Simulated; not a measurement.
Input:

Input:
```yaml
crystal:
  lattice:
    - [4.5288001366, 0.0, 0.0]
    - [-2.2644000683, 3.922055967, 0.0]
    - [0.0, 0.0, 4.968814819]
  atoms:
    - { symbol: Sb, position: [0.0, 0.0, 0.0] }
    - { symbol: Cu, position: [0.0, 0.0, 0.5] }
    - { symbol: Cu, position: [0.3333333333, 0.6666666667, 0.0] }
    - { symbol: Cu, position: [0.6666666667, 0.3333333333, 0.0] }
kpoints:
  mp_grid: { grid: [11, 11, 8] }
basis: { xc_grid: 2 }
hamiltonian:
  xc: pbe
  pseudopotentials: { paw: { folder: ./paw }, kind: paw }
scf:
  occupations: { method: gaussian, width: 0.05 }
relax:
  f_tol: 0.01
  max_steps: 60
  cell: { stress_tol: 0.008 }
output: { eigenvalues: true }
```

Output (shortened):

```
Pseudopotential: Sb, paw, valence charge 15
Pseudopotential: Cu, paw, valence charge 19
Functional definition: PBE
Crystal: 4 atoms, lattice volume = 88.257 Å³
Basis set: ecut = 420 eV, 1727 PW (Γ), exchange–correlation on 64×64×72 points (8 copies of the dense FFT grid, shifted against one another)
Bands: 44, of which v1, the nominal top of the filled ones, is band 36 counted from 1 (35 counted from 0)
Symmetry: 24 space group operations
Space group: P6/mmm (ITA 191), of the structure as read, at distance tolerance 4.5e-5 Å
k-points: 80 of 968
SCF iter   1: F=—  HF=-26359.556354 eV  |F-HF|=—  |Δ(HF+E_count)|=         —  Δρ=1.13e-1  dr2=7.38e0  ethr=3.10e-3  ⟨swp⟩=6.8  Hψ=14304  notcnv=0  defer=10
preconditioner: auto → Resta (q_TF=auto, 2.637 Å⁻¹)
SCF iter   2: F=—  HF=-26359.548299 eV  |F-HF|=—  |Δ(HF+E_count)|=   8.06e-3  Δρ=7.95e-2  dr2=2.73e0  ethr=3.10e-3  ⟨swp⟩=2.7  Hψ=7612  notcnv=0  defer=222
preconditioner: auto → none
SCF iter   3: F=—  HF=-26358.474930 eV  |F-HF|=—  |Δ(HF+E_count)|=    1.07e0  Δρ=1.90e-2  dr2=2.41e-1  ethr=3.10e-3  ⟨swp⟩=2.0  Hψ=7030  notcnv=0  defer=212
SCF iter   4: F=—  HF=-26358.476074 eV  |F-HF|=—  |Δ(HF+E_count)|=   1.14e-3  Δρ=2.22e-2  dr2=3.13e-1  ethr=3.35e-4  ⟨swp⟩=2.1  Hψ=5654  notcnv=0  defer=213
SCF iter   5: F=—  HF=-26358.423282 eV  |F-HF|=—  |Δ(HF+E_count)|=   5.28e-2  Δρ=3.63e-3  dr2=5.82e-3  ethr=3.35e-4  ⟨swp⟩=2.0  Hψ=5055  notcnv=0  defer=213
SCF iter   6: F=—  HF=-26358.427628 eV  |F-HF|=—  |Δ(HF+E_count)|=   4.35e-3  Δρ=3.55e-3  dr2=5.75e-3  ethr=8.08e-6  ⟨swp⟩=2.0  Hψ=5578  notcnv=0  defer=212
SCF iter   7: F=—  HF=-26358.428096 eV  |F-HF|=—  |Δ(HF+E_count)|=   4.68e-4  Δρ=8.06e-4  dr2=3.73e-4  ethr=7.98e-6  ⟨swp⟩=2.0  Hψ=4542  notcnv=0  defer=212
SCF iter   8: F=—  HF=-26358.428018 eV  |F-HF|=—  |Δ(HF+E_count)|=   7.86e-5  Δρ=2.52e-4  dr2=3.04e-5  ethr=5.18e-7  ⟨swp⟩=2.0  Hψ=4714  notcnv=0  defer=212
SCF iter  10: F=-26358.428037 eV  HF=-26358.428037 eV  |F-HF|=4.94e-8  |Δ(HF+E_count)|=   6.79e-7  Δρ=1.09e-5  dr2=5.38e-8  ethr=1.39e-10  ⟨swp⟩=10.8  Hψ=16348  notcnv=0
SCF 1 converged in 10 iterations: F = -26358.428037 eV  dr2 = 5.38e-8
relax step   1: F+E_penalty+E_count = -26358.42803661 eV  Δ(F+E_penalty+E_count) = +0.000e0 eV  max|allowed force component| = 7.401e-17 eV/Å  Δτ_max = 0.0000 Å  P = -0.095 GPa  Ω = 88.257 Å³  (10 SCF iters, dr2 threshold 1.00e-7 eV, accepted)
Crystal: 4 atoms, lattice volume = 88.088 Å³
iter 1 solved again at ethr=2.23e-7 eV; its pass at ethr=3.10e-3 eV (dr2=1.61e-4 eV) is discarded
SCF iter   1: F=—  HF=-26358.428860 eV  |F-HF|=—  |Δ(HF+E_count)|=         —  Δρ=5.85e-4  dr2=2.16e-4  ethr=2.23e-7  ⟨swp⟩=2.9  Hψ=15351  notcnv=0
preconditioner: auto → LDOS
SCF iter   2: F=—  HF=-26358.429198 eV  |F-HF|=—  |Δ(HF+E_count)|=   3.38e-4  Δρ=1.87e-3  dr2=1.85e-3  ethr=2.23e-7  ⟨swp⟩=3.0  Hψ=6548  notcnv=0
SCF iter   3: F=—  HF=-26358.428834 eV  |F-HF|=—  |Δ(HF+E_count)|=   3.64e-4  Δρ=2.97e-4  dr2=4.85e-5  ethr=2.23e-7  ⟨swp⟩=3.0  Hψ=6396  notcnv=0
SCF iter   4: F=-26358.428822 eV  HF=-26358.428822 eV  |F-HF|=2.17e-7  |Δ(HF+E_count)|=   1.18e-5  Δρ=1.50e-5  dr2=1.55e-7  ethr=5.56e-10  ⟨swp⟩=5.0  Hψ=17315  notcnv=0
SCF 2 converged in 4 iterations: F = -26358.428822 eV  dr2 = 1.55e-7
relax step   2: F+E_penalty+E_count = -26358.42882202 eV  Δ(F+E_penalty+E_count) = -7.854e-4 eV  max|allowed force component| = 4.163e-17 eV/Å  Δτ_max = 0.0000 Å  P = -0.026 GPa  Ω = 88.088 Å³  energy of the carried Pulay correction = +7.763e-5 eV  (4 SCF …
Crystal: 4 atoms, lattice volume = 88.013 Å³
iter 1 solved again at ethr=6.01e-8 eV; its pass at ethr=3.10e-3 eV (dr2=4.33e-5 eV) is discarded
SCF iter   1: F=—  HF=-26358.428966 eV  |F-HF|=—  |Δ(HF+E_count)|=         —  Δρ=3.18e-4  dr2=6.28e-5  ethr=6.01e-8  ⟨swp⟩=3.0  Hψ=15682  notcnv=0
preconditioner: auto → LDOS
SCF iter   2: F=—  HF=-26358.429077 eV  |F-HF|=—  |Δ(HF+E_count)|=   1.11e-4  Δρ=1.06e-3  dr2=5.89e-4  ethr=6.01e-8  ⟨swp⟩=3.0  Hψ=6782  notcnv=0
SCF iter   3: F=—  HF=-26358.428961 eV  |F-HF|=—  |Δ(HF+E_count)|=   1.16e-4  Δρ=1.52e-4  dr2=1.31e-5  ethr=6.01e-8  ⟨swp⟩=3.0  Hψ=6478  notcnv=0
SCF iter   4: F=—  HF=-26358.428958 eV  |F-HF|=—  |Δ(HF+E_count)|=   3.12e-6  Δρ=1.64e-5  dr2=1.75e-7  ethr=1.82e-8  ⟨swp⟩=2.0  Hψ=5519  notcnv=0
SCF iter   5: F=—  HF=-26358.428958 eV  |F-HF|=—  |Δ(HF+E_count)|=   9.51e-8  Δρ=3.08e-5  dr2=4.59e-7  ethr=1.38e-10  ⟨swp⟩=5.9  Hψ=15263  notcnv=0
SCF iter   6: F=-26358.428958 eV  HF=-26358.428958 eV  |F-HF|=2.96e-9  |Δ(HF+E_count)|=   9.78e-8  Δρ=2.40e-6  dr2=5.27e-9  ethr=1.38e-10  ⟨swp⟩=3.0  Hψ=14402  notcnv=0
SCF 3 converged in 6 iterations: F = -26358.428958 eV  dr2 = 5.27e-9
relax step   3: F+E_penalty+E_count = -26358.42895761 eV  Δ(F+E_penalty+E_count) = -1.356e-4 eV  max|allowed force component| = 2.174e-16 eV/Å  Δτ_max = 0.0000 Å  P = +0.008 GPa  Ω = 88.013 Å³  energy of the carried Pulay correction = +1.115e-4 eV  (6 SCF …
Crystal: 4 atoms, lattice volume = 88.027 Å³
iter 1 solved again at ethr=1.11e-9 eV; its pass at ethr=3.10e-3 eV (dr2=7.97e-7 eV) is discarded
SCF iter   1: F=—  HF=-26358.428949 eV  |F-HF|=—  |Δ(HF+E_count)|=         —  Δρ=3.91e-5  dr2=9.81e-7  ethr=1.11e-9  ⟨swp⟩=2.6  Hψ=14711  notcnv=0
preconditioner: auto → LDOS
SCF iter   2: F=—  HF=-26358.428955 eV  |F-HF|=—  |Δ(HF+E_count)|=   5.74e-6  Δρ=1.27e-4  dr2=8.43e-6  ethr=1.11e-9  ⟨swp⟩=3.0  Hψ=6448  notcnv=0
SCF iter   3: F=—  HF=-26358.428953 eV  |F-HF|=—  |Δ(HF+E_count)|=   1.67e-6  Δρ=2.03e-5  dr2=2.28e-7  ethr=1.11e-9  ⟨swp⟩=2.9  Hψ=6371  notcnv=0
SCF iter   4: F=—  HF=-26358.428953 eV  |F-HF|=—  |Δ(HF+E_count)|=   5.13e-8  Δρ=4.36e-6  dr2=9.37e-9  ethr=3.17e-10  ⟨swp⟩=2.0  Hψ=5608  notcnv=0
SCF iter   5: F=—  HF=-26358.428953 eV  |F-HF|=—  |Δ(HF+E_count)|=   2.14e-9  Δρ=2.20e-6  dr2=2.21e-9  ethr=1.30e-11  ⟨swp⟩=2.0  Hψ=6151  notcnv=0
SCF iter   6: F=-26358.428953 eV  HF=-26358.428953 eV  |F-HF|=3.20e-10  |Δ(HF+E_count)|=  1.42e-10  Δρ=8.46e-7  dr2=3.57e-10  ethr=2.58e-12  ⟨swp⟩=3.5  Hψ=9837  notcnv=0
SCF 4 converged in 6 iterations: F = -26358.428953 eV  dr2 = 3.57e-10
relax step   4: F+E_penalty+E_count = -26358.42895304 eV  Δ(F+E_penalty+E_count) = +4.574e-6 eV  max|allowed force component| = 1.850e-17 eV/Å  Δτ_max = 0.0000 Å  P = +0.000 GPa  Ω = 88.027 Å³  energy of the carried Pulay correction = +1.053e-4 eV  (6 SCF …
Crystal: 4 atoms, lattice volume = 88.027 Å³
iter 1 solved again at ethr=1.34e-7 eV; its pass at ethr=3.10e-3 eV (dr2=9.63e-5 eV) is discarded
SCF iter   1: F=—  HF=-26358.428842 eV  |F-HF|=—  |Δ(HF+E_count)|=         —  Δρ=1.41e-5  dr2=2.76e-8  ethr=1.34e-7  ⟨swp⟩=3.2  Hψ=23566  notcnv=0
preconditioner: auto → LDOS
SCF iter   2: F=—  HF=-26358.428850 eV  |F-HF|=—  |Δ(HF+E_count)|=   8.16e-6  Δρ=2.98e-5  dr2=4.51e-7  ethr=3.84e-11  ⟨swp⟩=3.0  Hψ=7782  notcnv=0
SCF iter   3: F=—  HF=-26358.428850 eV  |F-HF|=—  |Δ(HF+E_count)|=   1.42e-7  Δρ=4.70e-5  dr2=1.13e-6  ethr=3.84e-11  ⟨swp⟩=3.0  Hψ=7697  notcnv=0  recentre
SCF iter   4: F=—  HF=-26358.428850 eV  |F-HF|=—  |Δ(HF+E_count)|=   2.42e-7  Δρ=6.39e-6  dr2=2.05e-8  ethr=3.84e-11  ⟨swp⟩=3.0  Hψ=7417  notcnv=0
SCF iter   5: F=—  HF=-26358.428850 eV  |F-HF|=—  |Δ(HF+E_count)|=   3.85e-9  Δρ=1.09e-6  dr2=1.05e-9  ethr=2.84e-11  ⟨swp⟩=2.0  Hψ=4728  notcnv=0
SCF iter   6: F=—  HF=-26358.428850 eV  |F-HF|=—  |Δ(HF+E_count)|=  1.42e-10  Δρ=1.75e-7  dr2=4.40e-11  ethr=1.46e-12  ⟨swp⟩=2.3  Hψ=4437  notcnv=0
SCF iter   7: F=—  HF=-26358.428850 eV  |F-HF|=—  |Δ(HF+E_count)|=  3.64e-11  Δρ=3.16e-8  dr2=1.61e-12  ethr=1.00e-12  ⟨swp⟩=1.0  Hψ=3520  notcnv=0
SCF iter   8: F=-26358.428850 eV  HF=-26358.428850 eV  |F-HF|=1.09e-11  |Δ(HF+E_count)|=  3.64e-12  Δρ=1.28e-8  dr2=1.80e-13  ethr=1.00e-12  ⟨swp⟩=5.0  Hψ=13564  notcnv=0
SCF 5 converged in 8 iterations: F = -26358.428850 eV  dr2 = 1.80e-13
relax step   5: F+E_penalty+E_count = -26358.42884973 eV  Δ(F+E_penalty+E_count) = +1.033e-4 eV  max|allowed force component| = 1.850e-17 eV/Å  Δτ_max = 0.0000 Å  P = +0.001 GPa  Ω = 88.027 Å³  stress off target by 3.08e-3 GPa  SCF on the basis re-selected at …
basis re-selected at this cell: Δ(F+E_penalty+E_count) = +1.033e-4 eV, ΔP = +0.001 GPa vs the last step
the relaxation is at rest under the 24 symmetry operations that the run kept from its start: a minimum is not shown …
SCF converged after 8 iterations
Free energy (F): -26358.428850 eV
Harris-Foulkes:  -26358.428850 eV  (|F-HF|=1.09e-11)
Internal energy: -26358.427462 eV  (E = F + TS)
E sigma→0 (E₀):  -26358.428156 eV
Entropy (-TS):   -0.001388 eV (-0.347 meV/atom)
Fermi energy:    9.554570 eV
--- Per-component energies (eV) ---
  E_band       = -1685.135544
  E_kinetic    = 946.514165
  E_local      = -19793.421399  (includes V_loc(G=0)·N_el)
  E_nonlocal   = 3088.301382
  E_hartree    = 8523.684681
  E_xc         = -299.460404
  E_vxc        = -349.683980  (∫ρ·V_xc dr)
  E_paw        = -10012.560501  (= ΣΔE_a)
  E_vpaw       = -2624.218322  (= ΣTr[D̂ρ^β])
  E_aug_tail   = 0.003225  (compensation charges beyond the density's cutoff)
  E_ewald      = -8811.488611
  E_smearing   = -0.001388  (= −TS)
  E_closure    =  0.000000  (closes the sum)
  Σ components = -26358.428850   (vs F -26358.428850, Δ=0.00e0)
  [band-id]    e_kinetic+e_local+e_nonlocal+2·e_hartree+e_vxc+e_vpaw+e_augmentation_tail = -1685.135566   (vs E_band -1685.135544, Δ=-2.20e-5)
--- Forces (eV/Å), atoms counted from 1 ---
  atom   1  Sb     0.00000000     0.00000000     0.00000000
  atom   2  Cu     0.00000000     0.00000000     0.00000000
  atom   3  Cu     0.00000000     0.00000000     0.00000000
  atom   4  Cu     0.00000000     0.00000000     0.00000000
  max |Σ_I F_I| component: 0.0 eV/Å
--- Stress (GPa, compression-positive) ---
        0.000047       0.000000       0.000000
        0.000000       0.000047       0.000000
        0.000000       0.000000       0.003078
  P = ⅓ Tr σ = 0.0011 GPa (0.011 kbar)
--- Band table (eV; the first three rows and the last of 80) ---
  k-point 0: bands = ["-103.3797", "-103.3747", "-102.9966", "-60.8439", "-60.8439", "-60.8143", "-60.8143", "-60.6515", "-60.6461", "-60.5808", "-60.3132", "-60.3132", "-19.9284", "-19.9049", "-19.9049", "-19.8658", "-19.8658", "-2.1450", "4.7560", "4.7560", …
  k-point 1: bands = ["-103.3798", "-103.3747", "-102.9966", "-60.8439", "-60.8439", "-60.8143", "-60.8143", "-60.6515", "-60.6461", "-60.5808", "-60.3132", "-60.3132", "-19.9273", "-19.9049", "-19.9049", "-19.8658", "-19.8658", "-2.1050", "4.7396", "4.7396", …
  k-point 2: bands = ["-103.3798", "-103.3747", "-102.9966", "-60.8439", "-60.8439", "-60.8143", "-60.8143", "-60.6515", "-60.6461", "-60.5809", "-60.3132", "-60.3132", "-19.9245", "-19.9049", "-19.9049", "-19.8656", "-19.8656", "-2.0028", "4.5244", "4.7015", …
  k-point 79: bands = ["-103.3774", "-103.3769", "-102.9966", "-60.8468", "-60.8310", "-60.8272", "-60.8114", "-60.6491", "-60.6485", "-60.5810", "-60.3132", "-60.3132", "-19.9179", "-19.9058", "-19.9048", "-19.8659", "-19.8658", "-0.8151", "3.6143", …
--- Relaxed structure (4 steps of the walk, 4 accepted, 1 SCFs on fresh bases) ---
  F+E_penalty+E_count = -26358.42884973 eV   max|allowed force component| = 1.850e-17 eV/Å   (the final SCF, on the basis selected at the relaxed cell)
  cell:  # Å, volume = 88.0265 Å³
    - [4.533478679780803, 0.0, 0.0]
    - [-2.2667393398904014, 3.9261077042053136, 0.0]
    - [0.0, 0.0, 4.945608637755034]
  atoms:
    - { symbol: Sb, position: [0.0, 0.0, 0.0] }
    - { symbol: Cu, position: [0.0, 0.0, 0.5] }
    - { symbol: Cu, position: [0.3333333333333333, 0.6666666666666667, 0.0] }
    - { symbol: Cu, position: [0.6666666666666667, 0.3333333333333333, 0.0] }
```

Cost: around 2.2 core-minutes (rough) on shared cores.

The start of the workflow was typed in or built on a structure type; neither database checked (COD, Materials Project) lists it. Its standing as an ambient phase is unchecked. The cell was relaxed with PBE under the symmetry of its start; whether a distortion lowers the energy is not shown. The run is not spin-polarised. Its formation energy is positive at this level, so the cell may be metastable or incomplete. Spin–orbit coupling is left out wherever it is not named.

Potentials: the earlier of the program's two PAW sets.

The program is a plane-wave DFT code.
